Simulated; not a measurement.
A run. Input:

Input:
```yaml
crystal:
  lattice:
    - [2.6200014905, 0.0, 0.0]
    - [-1.3100007452, 2.2689878487, 0.0]
    - [0.0, 0.0, 3.6]
  atoms:
    - { symbol: Ti, position: [0.0, 0.0, 0.0] }
    - { symbol: C, position: [0.3333333333, 0.6666666667, 0.56] }
    - { symbol: C, position: [0.6666666667, 0.3333333333, 0.44] }
kpoints:
  mp_grid: { grid: [10, 10, 7] }
basis: { xc_grid: 2 }
hamiltonian:
  xc: pbesol
  pseudopotentials: { paw: { folder: ./paw }, kind: paw }
scf:
  occupations: { method: gaussian, width: 0.05 }
relax:
  f_tol: 0.02
  max_steps: 150
  cell: {}
output: { eigenvalues: true }
```

Output (shortened):

```
Pseudopotential: Ti, paw, valence charge 12
Pseudopotential: C, paw, valence charge 4
Functional definition: PBEsol
Crystal: 3 atoms, lattice volume = 21.401 Å³
Basis set: ecut = 420 eV, 427 PW (Γ), exchange–correlation on 36×36×50 points (8 copies of the dense FFT grid, shifted against one another)
Bands: 14, of which v1, the nominal top of the filled ones, is band 10 counted from 1 (9 counted from 0)
Symmetry: 12 space group operations
Space group: P-3m1 (ITA 164), of the structure as read, at distance tolerance 2.8e-5 Å
k-points: 80 of 700
SCF 1 converged in 7 iterations: F = -2965.778157 eV  dr2 = 1.27e-8
relax step   1: F+E_penalty+E_count = -2965.77815723 eV  Δ(F+E_penalty+E_count) = +0.000e0 eV  max|allowed force component| = 1.916e0 eV/Å  Δτ_max = 0.0000 Å  P = +29.083 GPa  Ω = 21.401 Å³  (7 SCF iters, dr2 threshold 1.00e-7 eV, accepted)
Crystal: 3 atoms, lattice volume = 22.621 Å³
Basis set: ecut = 420 eV, 463 PW (Γ), exchange–correlation on 36×36×50 points (8 copies of the dense FFT grid, shifted against one another)
the search or the solves at the SCF's close seem to have found levels that the self-consistency loop had missed (the run counts 1) …
SCF 2 converged in 6 iterations: F = -2966.094358 eV  dr2 = 5.33e-10
relax step   2: F+E_penalty+E_count = -2966.09435799 eV  Δ(F+E_penalty+E_count) = -3.162e-1 eV  max|allowed force component| = 7.408e-1 eV/Å  Δτ_max = 0.0257 Å  P = +9.803 GPa  Ω = 22.621 Å³  energy of the carried Pulay correction = -2.904e-3 eV  (6 SCF …
Crystal: 3 atoms, lattice volume = 23.406 Å³
Basis set: ecut = 420 eV, 475 PW (Γ), exchange–correlation on 36×36×50 points (8 copies of the dense FFT grid, shifted against one another)
the search or the solves at the SCF's close seem to have found levels that the self-consistency loop had missed (the run counts 1) …
SCF 3 converged in 6 iterations: F = -2966.222088 eV  dr2 = 5.43e-10
relax step   3: F+E_penalty+E_count = -2966.22208811 eV  Δ(F+E_penalty+E_count) = -1.277e-1 eV  max|allowed force component| = 6.214e-2 eV/Å  Δτ_max = 0.0132 Å  P = +2.747 GPa  Ω = 23.406 Å³  energy of the carried Pulay correction = -4.688e-3 eV  (6 SCF …
Crystal: 3 atoms, lattice volume = 23.803 Å³
SCF 4 converged in 6 iterations: F = -2966.245306 eV  dr2 = 3.04e-10
relax step   4: F+E_penalty+E_count = -2966.24530554 eV  Δ(F+E_penalty+E_count) = -2.322e-2 eV  max|allowed force component| = 4.124e-2 eV/Å  Δτ_max = 0.0007 Å  P = +1.343 GPa  Ω = 23.803 Å³  energy of the carried Pulay correction = -5.567e-3 eV  (6 SCF …
Crystal: 3 atoms, lattice volume = 23.920 Å³
SCF 5 converged in 6 iterations: F = -2966.245623 eV  dr2 = 5.80e-12
relax step   5: F+E_penalty+E_count = -2966.24562338 eV  Δ(F+E_penalty+E_count) = -3.178e-4 eV  max|allowed force component| = 1.349e-2 eV/Å  Δτ_max = 0.0013 Å  P = +0.032 GPa  Ω = 23.920 Å³  energy of the carried Pulay correction = -5.823e-3 eV  (6 SCF …
Crystal: 3 atoms, lattice volume = 23.926 Å³
SCF 6 converged in 6 iterations: F = -2966.245623 eV  dr2 = 3.28e-13
relax step   6: F+E_penalty+E_count = -2966.24562266 eV  Δ(F+E_penalty+E_count) = +7.185e-7 eV  max|allowed force component| = 2.712e-3 eV/Å  Δτ_max = 0.0007 Å  P = +0.011 GPa  Ω = 23.926 Å³  energy of the carried Pulay correction = -5.838e-3 eV  (6 SCF …
Crystal: 3 atoms, lattice volume = 23.926 Å³
Basis set: ecut = 420 eV, 463 PW (Γ), exchange–correlation on 36×36×60 points (8 copies of the dense FFT grid, shifted against one another)
SCF 7 converged in 6 iterations: F = -2966.265053 eV  dr2 = 2.33e-12
relax step   7: F+E_penalty+E_count = -2966.26505308 eV  Δ(F+E_penalty+E_count) = -1.943e-2 eV  max|allowed force component| = 1.205e-3 eV/Å  Δτ_max = 0.0000 Å  P = +0.914 GPa  Ω = 23.926 Å³  stress off target by 2.12e0 GPa  SCF on the basis re-selected at …
Crystal: 3 atoms, lattice volume = 24.063 Å³
SCF 8 converged in 6 iterations: F = -2966.266033 eV  dr2 = 2.01e-11
relax step   8: F+E_penalty+E_count = -2966.26603313 eV  Δ(F+E_penalty+E_count) = -9.801e-4 eV  max|allowed force component| = 5.985e-3 eV/Å  Δτ_max = 0.0004 Å  P = +0.066 GPa  Ω = 24.063 Å³  energy of the carried Pulay correction = -2.818e-4 eV  (6 SCF …
Crystal: 3 atoms, lattice volume = 24.092 Å³
SCF 9 converged in 6 iterations: F = -2966.266047 eV  dr2 = 7.68e-13
relax step   9: F+E_penalty+E_count = -2966.26604707 eV  Δ(F+E_penalty+E_count) = -1.394e-5 eV  max|allowed force component| = 7.595e-3 eV/Å  Δτ_max = 0.0008 Å  P = -0.013 GPa  Ω = 24.092 Å³  energy of the carried Pulay correction = -3.438e-4 eV  (6 SCF …
Crystal: 3 atoms, lattice volume = 24.092 Å³
SCF 10 converged in 8 iterations: F = -2966.266388 eV  dr2 = 3.29e-18
relax step  10: F+E_penalty+E_count = -2966.26638763 eV  Δ(F+E_penalty+E_count) = -3.406e-4 eV  max|allowed force component| = 7.349e-3 eV/Å  Δτ_max = 0.0000 Å  P = -0.013 GPa  Ω = 24.092 Å³  stress off target by 3.56e-2 GPa  SCF on the basis re-selected at …
SCF converged after 8 iterations
Stability not checked: this state was not tested for a lower state beside it, because too few of the mixer's solves of this state at the end of the SCF gave a …
Free energy (F): -2966.266388 eV
Harris-Foulkes:  -2966.266388 eV  (|F-HF|=0.00e0)
Internal energy: -2966.263475 eV  (E = F + TS)
E sigma→0 (E₀):  -2966.264932 eV
Entropy (-TS):   -0.002912 eV (-0.971 meV/atom)
Fermi energy:    17.650582 eV
--- Per-component energies (eV) ---
  E_band       = -56.284717
  E_kinetic    = 463.804358
  E_local      = -846.968721  (includes V_loc(G=0)·N_el)
  E_nonlocal   = 110.250607
  E_hartree    = 336.051318
  E_xc         = -211.235850
  E_vxc        = -264.107454  (∫ρ·V_xc dr)
  E_paw        = -1210.777264  (= ΣΔE_a)
  E_vpaw       = -191.366095  (= ΣTr[D̂ρ^β])
  E_aug_tail   = -0.000048  (compensation charges beyond the density's cutoff)
  E_ewald      = -1607.569461
  E_core_change = 0.181585  (= ΣΔE_core)
  E_smearing   = -0.002912  (= −TS)
  E_closure    =  0.000000  (closes the sum)
  Σ components = -2966.266388   (vs F -2966.266388, Δ=0.00e0)
--- Forces (eV/Å), atoms counted from 1 ---
  atom   1  Ti     0.00000000     0.00000000     0.00000000
  atom   2  C      0.00000000     0.00000000    -0.00734909
  atom   3  C      0.00000000     0.00000000     0.00734909
  max |Σ_I F_I| component: 1.85e-17 eV/Å
--- Stress (GPa, compression-positive) ---
       -0.035647       0.000000       0.000000
        0.000000      -0.035647       0.000000
        0.000000       0.000000       0.031906
  P = ⅓ Tr σ = -0.0131 GPa (-0.131 kbar)
--- Band table (eV; the first three rows and the last of 80) ---
  k-point 0: bands = ["-39.2305", "-15.9209", "-14.7615", "-14.7615", "-3.1086", "8.5006", "13.1103", "13.2402", "13.2402", "18.4883", "18.4883", "18.6280", "20.2595", "20.2595"]
  k-point 1: bands = ["-39.2303", "-15.9325", "-14.7613", "-14.7613", "-3.0215", "8.0734", "13.2704", "13.2704", "13.5566", "18.4064", "18.4064", "18.7592", "19.9817", "19.9817"]
  k-point 2: bands = ["-39.2298", "-15.9584", "-14.7610", "-14.7610", "-2.8174", "7.2804", "13.3420", "13.3420", "14.3711", "18.2120", "18.2120", "19.1197", "19.5779", "19.5779"]
  k-point 79: bands = ["-38.8954", "-15.8912", "-15.6169", "-15.6139", "2.4842", "4.0766", "6.7348", "12.2517", "13.1490", "17.6449", "18.0306", "18.3993", "20.2586", "20.3590"]
--- Relaxed structure (8 steps of the walk, 8 accepted, 2 SCFs on fresh bases) ---
  F+E_penalty+E_count = -2966.26638763 eV   max|allowed force component| = 7.349e-3 eV/Å   (the final SCF, on the basis selected at the relaxed cell)
  cell:  # Å, volume = 24.0923 Å³
    - [2.6002883297661414, -2.8650315966873976e-11, 3.409808358133942e-17]
    - [-1.3001441648582588, 2.2519157507560115, -1.136602786035007e-17]
    - [4.685230193146261e-17, 9.016729710378794e-18, 4.114379657094906]
  atoms:
    - { symbol: Ti, position: [0.0, 0.0, -6.424901762877065e-19] }
    - { symbol: C, position: [0.3333333333333334, 0.6666666666666669, 0.5502700141949106] }
    - { symbol: C, position: [0.6666666666666667, 0.3333333333333334, 0.4497299858050898] }
```

Cost: about 16 core-seconds (a rough figure) on shared cores.

The start of the workflow was typed in or built on a structure type; neither database checked (COD, Materials Project) lists it. Whether it is the stable phase at ambient conditions was not checked. The cell was relaxed with PBEsol under the symmetry of its start; its stability against distortions is not shown here. The run is not spin-polarised. Its formation energy is positive at this level, so the cell may be metastable or incomplete.

Potentials: the earlier of the program's two PAW sets. The files were generated under PBE; for other functionals the program regenerates the frozen cores, and for LDA and PBEsol the local potential too.

The program is a plane-wave DFT code.
